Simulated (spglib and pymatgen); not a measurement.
The cell below is in an arbitrary setting: basis, origin, orientation and order of atoms are not standard.

```yaml
crystal:
  lattice:
    - [2.15444, 2.15444, -5.07074]
    - [-2.15444, 6.46332, -5.07074]
    - [-2.15444, -2.15444, 15.21220]
  atoms:
    - { symbol: Ge, position: [0.23227, 0.36982, 0.81038] }
    - { symbol: Ge, position: [0.23227, 0.86982, 0.31038] }
    - { symbol: Ge, position: [0.95763, 0.86982, 0.03574] }
    - { symbol: Ge, position: [0.95763, 0.36982, 0.53574] }
    - { symbol: La, position: [0.59495, 0.86982, 0.67306] }
    - { symbol: La, position: [0.59495, 0.36982, 0.17306] }
    - { symbol: Ru, position: [0.34495, 0.61982, 0.67306] }
    - { symbol: Ru, position: [0.84495, 0.11982, 0.67306] }
    - { symbol: Ru, position: [0.34495, 0.11982, 0.17306] }
    - { symbol: Ru, position: [0.84495, 0.61982, 0.17306] }
```

Question: What is the symmetry of this crystal? Give space group, standard cell and sites.

Answer: Tetragonal, point group 4/mmm, Pearson symbol tI10; the primitive cell holds 5 atoms. Sites, in one of the equivalent choices of origin:

Space group I4/mmm (No. 139); a = b = 4.3089 Å, c = 10.1415 Å, α = β = γ = 90.00°

```json
[
 {"atom": "La", "site": "2a", "symmetry": "4/mmm", "x": "0.0000", "y": "0.0000", "z": "0.0000"},
 {"atom": "Ge", "site": "4e", "symmetry": "4mm", "x": "0.0000", "y": "0.0000", "z": "0.3627"},
 {"atom": "Ru", "site": "4d", "symmetry": "-4m2", "x": "0.0000", "y": "0.5000", "z": "0.2500"}
]
```

Coordinates from mp-19900 of the Materials Project (computed, not measured). By spglib and pymatgen, symprec 0.01 Å.
